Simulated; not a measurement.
Consider the following.

KTlO$_{2}$:
```yaml
crystal:
  lattice:
    - [1.72453, 0.99566, 6.10035]
    - [-1.72453, 0.99566, 6.10035]
    - [0.00000, -1.99131, 6.10035]
  atoms:
    - { symbol: K, position: [0.50000, 0.50000, 0.50000] }
    - { symbol: Tl, position: [0.00000, 0.00000, 0.00000] }
    - { symbol: O, position: [0.73196, 0.73196, 0.73196] }
    - { symbol: O, position: [0.26804, 0.26804, 0.26804] }
```

This is the r²SCAN-relaxed structure.

All from r²SCAN (plane waves, PAW), unless another level is named. Give the Bader charges.

K +0.82, Tl +1.50, O -1.16 e.

Space group R-3m. The first step of the workflow began from a Materials Project structure, measured or hypothetical; the Crystallography Open Database copy checked does not list it. Its standing as an ambient phase is unchecked. The r²SCAN relaxation kept the symmetry of its start; whether a distortion lowers the energy is not shown. Scalar-relativistic: spin–orbit coupling is off unless named, which matters more the heavier the elements.

Potentials: the later of the program's two PAW sets.
